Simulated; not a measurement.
CmRe₂ (AlB2-type structure)

Level of theory: DFT, PBE, scalar-relativistic, collinear spin; plane waves to 420 eV with PAW datasets, Γ-centred 10×10×8 mesh, 0.05 eV Gaussian smearing. The datasets are the program's generated set soft_2.

Space group P6/mmm (No. 191). a = 4.205 Å, b = 4.205 Å, c = 4.454 Å, α = 90.00°, β = 90.00°, γ = 120.00°
| atom | site | symmetry | x | y | z |
| --- | --- | --- | --- | --- | --- |
| Cm | 1a | 6/mmm | 0.0000 | 0.0000 | 0.0000 |
| Re | 2d | -6m2 | 0.3333 | 0.6667 | 0.5000 |

The structure was built from a prototype; whether the compound forms in it isn't claimed.

Magnetic state: ferromagnetic, site spin moments Cm 6.82 μB.

Problem. Which orbitals carry the states at the Fermi level, and how many states are there?

Solution. Within 0.1 eV of it: Re 5d 71 %, Cm 6d 14 % (shares among the projected shells; no valence p shell of Re is among them; no valence p shell of Cm is among them). The density of states at the Fermi level is about 2.4 states/eV per cell, averaged over 0.3 eV.

Density of states (tetrahedra, averaged over 0.5 eV; states/eV per cell of 3 atoms; energy in eV from the Fermi level; projections on Löwdin-orthogonalised atomic orbitals, summed over sites):

```tsv
E	total	Re 5d up	Re 5d down	Cm 5f up	Cm 5f down	Cm 6d up
-5.60	0.6	0.0	0.0	0.0	0.0	0.0
-5.10	0.9	0.2	0.1	0.0	0.0	0.1
-4.60	1.9	0.6	0.6	0.0	0.0	0.1
-4.10	2.2	0.7	0.6	0.1	0.0	0.1
-3.60	2.8	1.0	0.9	0.2	0.0	0.2
-3.10	7.5	2.6	2.2	1.5	0.0	0.3
-2.60	13.7	1.0	2.3	9.6	0.0	0.2
-2.10	5.6	1.6	1.2	2.1	0.0	0.2
-1.60	3.2	1.1	0.9	0.3	0.0	0.2
-1.10	3.8	1.1	1.1	0.1	0.1	0.5
-0.60	3.7	1.0	1.1	0.1	0.1	0.4
-0.10	2.5	0.7	0.9	0.0	0.1	0.2
0.40	2.2	0.6	0.8	0.0	0.3	0.1
0.90	3.8	0.8	0.8	0.0	1.5	0.3
1.40	12.0	1.1	0.5	0.0	9.1	0.5
1.90	4.6	0.9	1.0	0.0	1.7	0.5
2.40	2.9	0.6	0.9	0.0	0.5	0.3
2.90	2.2	0.6	0.6	0.0	0.2	0.4
3.40	2.5	0.6	0.3	0.0	0.1	0.8
3.90	2.9	0.5	0.4	0.0	0.1	0.9
4.40	2.8	0.5	0.5	0.0	0.0	0.6
4.90	2.9	0.5	0.7	0.0	0.0	0.7
```

Without a U the 5f levels of Cm lie too near the Fermi level, so their share of the states there, and what hangs on it, is overstated. Scalar-relativistic only: spin–orbit splittings of the heavy atoms' levels are missing. The run wasn't fully tested for a lower electronic state. Site moments are of spin, integrated over atomic spheres. The moments were started parallel, and the real magnetic order may be another.

The run behind this (3 atoms in its input, 2 SCF iterations) took 28 s of wall time on 2 threads (processor not recorded). The program was a development build.
